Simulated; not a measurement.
**Question.** Each is relaxed and computed with an electronic-structure code at the r²SCAN level (PAW). Which is the only metal?
A. SiGe, P-6m2 (Ge on 1a, Si on 1f)
B. SiGe3, P-4m2 (Si on 1a, Ge on 2g, Ge on 1c)
C. GeTePt, P2_13 (Ge on 4a, Te on 4a, Pt on 4a)
D. Si3Ge, P-4m2 (Si on 2g, Si on 1a, Ge on 1c)

**Answer.** A, SiGe, P-6m2 (Ge on 1a, Si on 1f). SiGe: metal; Si3Ge: gap 0.56 eV (indirect); SiGe3: gap 0.56 eV (indirect); GeTePt: gap 0.37 eV (indirect). Constructed cells (a structure type filled with these elements, in neither database checked): SiGe, P-6m2 (Ge on 1a, Si on 1f). Typed or built starts, not in the databases checked: Si3Ge, P-4m2 (Si on 2g, Si on 1a, Ge on 1c); SiGe3, P-4m2 (Si on 1a, Ge on 2g, Ge on 1c). Standing as an ambient phase not checked: GeTePt, P2_13 (Ge on 4a, Te on 4a, Pt on 4a). All cells were relaxed under the symmetry of their starts (and spin orders); stability against distortions was not tested throughout. Rows with no word on spin ran without spin polarisation. Scalar-relativistic: spin–orbit coupling is off unless named, which matters more the heavier the elements.

Potentials: the earlier of the program's two PAW sets. The files were generated under PBE; for other functionals the program regenerates the frozen cores, and for LDA and PBEsol the local potential too.
